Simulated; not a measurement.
### Question
ZrW2 (cubic Laves (MgCu2 type), space group No. 227) is relaxed with plane-wave PAW PBE. What lattice parameters of the conventional cell result?

### Answer
a = 7.654 Å.

Space group Fd-3m (cubic Laves (MgCu2 type)). The workflow started from an entry of the Crystallography Open Database (COD). Whether it is the stable phase at ambient conditions was not checked. Symmetry was held in the PBE relaxation; its stability against distortions is not shown here. No spin polarisation was allowed. Spin–orbit coupling is left out wherever it is not named.

Potentials: the later of the program's two PAW sets.
